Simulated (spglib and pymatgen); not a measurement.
Ti2Pd: one structure

This cell was written in a non-standard basis with a shifted origin.

```cif
data_PdTi2
_chemical_formula_sum 'Pd1 Ti2'
_space_group_name_H-M_alt 'P 1'
_space_group_IT_number 1
_cell_length_a 5.42246
_cell_length_b 5.42246
_cell_length_c 5.42246
_cell_angle_alpha 33.301
_cell_angle_beta 132.190
_cell_angle_gamma 146.699
loop_
_space_group_symop_operation_xyz
  'x, y, z'
loop_
_atom_site_label
_atom_site_type_symbol
_atom_site_fract_x
_atom_site_fract_y
_atom_site_fract_z
_atom_site_occupancy
Pd1 Pd 0.45791 0.98471 0.29071 1
Ti1 Ti 0.12223 0.98471 0.62639 1
Ti2 Ti 0.79359 0.98471 0.95503 1
```

Problem. Reduce this cell to its standard setting and name the space group.

Solution. Tetragonal, point group 4/mmm, Pearson symbol tI6; the primitive cell holds 3 atoms. Sites, in one of the equivalent choices of origin:

Space group I4/mmm (No. 139); a = 3.107 Å, b = 3.107 Å, c = 9.915 Å, α = 90.00°, β = 90.00°, γ = 90.00°

| atom | site | symmetry | x | y | z |
|---|---|---|---|---|---|
| Ti | 4e | 4mm | 0.0000 | 0.0000 | 0.3357 |
| Pd | 2a | 4/mmm | 0.0000 | 0.0000 | 0.0000 |

Structure: Materials Project mp-13164, relaxed with DFT. By spglib and pymatgen, symprec 0.01 Å.
